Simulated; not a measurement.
According to PBEsol in a plane-wave PAW code, Sr₃AsN in the anti-perovskite structure (Pm-3m) relaxes to a = 5.041 Å. As has 12 nearest neighbours from 3.56 Å (cuboctahedral); N has 6 nearest neighbours from 2.52 Å (octahedral). Its formation energy from the elements is -0.93 eV/atom, with no fitted shifts.

The Kohn–Sham gap is 0.38 eV (direct). The valence maximum lies at Γ and the conduction minimum at Γ. HSE06 on the same cell gives 1.21 eV. Gap from PBEsol with spin–orbit coupling: 0.36 eV.

The bulk modulus is 52.0 GPa. The relaxed-ion elastic constants in GPa are C11 = 122, C12 = 17.1, C44 = 36.4. The elastic constants imply a Debye temperature near 338 K. Perturbation theory gives ε∞ = 10.1. Born charges are Sr +2.64, As -3.39, N -4.54 e. Bader charges are Sr +1.29, As -1.95, N -1.93 e.

The workflow started from a Materials Project entry (that database holds measured and hypothetical structures alike); the Crystallography Open Database copy checked does not list it. Whether it is the stable phase at ambient conditions was not checked. Symmetry was held in the PBEsol relaxation; its stability against distortions is not shown here. The references are the lowest solids computed at this level, not always the standard phases (solids in place of the gases). Spin–orbit coupling is left out wherever it is not named.

Potentials: the later of the program's two PAW sets.
